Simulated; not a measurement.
Si (P6_3/mmc), axial (c/a) deformation path

Method: DFT PBEsol, scalar-relativistic, plane waves, PAW. The runs took a 420 eV cutoff, a Γ-centred 12×12×6 mesh and Gaussian smearing (0.03 eV). No spin polarisation. Energies are free energies at this smearing, counted from the undisturbed cell; pressure is positive in compression.

Reference structure (as given, not relaxed at this level; it stands at -0.4 GPa; this form isn't the usual structure):

```
CELL_PARAMETERS angstrom
3.83132 0.00000 0.00000
-1.91566 3.31802 0.00000
0.00000 0.00000 6.33262
ATOMIC_POSITIONS crystal
Si 0.33333 0.66667 0.06301
Si 0.66667 0.33333 0.56301
Si 0.33333 0.66667 0.43699
Si 0.66667 0.33333 0.93699
```

At fixed volume and fractional coordinates, lengths along (0.000, 0.000, 1.000) are scaled against those across it; ρ is that ratio over its starting value.

```csv
ρ,ΔE (meV/atom),pressure (GPa),gap on the mesh (eV)
0.800,552.8,7.6,0.00
0.850,?,?,0.00
0.920,70.1,0.6,0.00
0.960,16.3,-0.2,0.11
1.000,0.0,-0.4,0.30
1.050,20.6,-0.2,0.49
1.100,75.8,0.6,0.34
1.200,?,3.1,0.00
1.300,462.0,6.1,0.00
```

Where the gap reads zero the k-mesh, chosen for the insulator, is on the coarse side.

Q: Give the withheld values.

A: ΔE (meV/atom) at ρ = 0.850: 282.6; pressure (GPa) at ρ = 0.850: 3.7; ΔE (meV/atom) at ρ = 1.200: 252.9.

Cost: 9 runs of about 0.75 core-minutes in all, on AMD EPYC 7R43 (Zen 3) (shared hosts).